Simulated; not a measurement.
A: Mg₂Si (antifluorite type, space group Fm-3m), a = b = c = 6.365 Å, α = β = γ = 90.00°
B: MgO (rock salt), a = b = c = 4.2537 Å, α = β = γ = 90.00°
C: CdS (zinc blende), a = b = c = 5.927 Å, α = β = γ = 90.00°
D: CsSnBr$_{3}$ (cubic perovskite), a = b = c = 5.8964 Å, α = β = γ = 90.00°

Scan: energy over volume and axial ratio (atoms clamped). All come from one method, each on a k mesh of its own. All were relaxed with their symmetry unable to fall. CsSnBr3 is in its cubic high-temperature phase, which distorts on cooling; the calculation is static.

Q: Rank these by shear modulus C′ = (C11 − C12)/2 (fitted) (highest first), as PBE (plane waves to 420 eV, PAW, scalar-relativistic) gives it.

A: B (89 GPa), A (46 GPa), D (18 GPa), C (10 GPa)

(Under strain, the slope of the energy per volume gives the stress and its curvature an elastic modulus.)
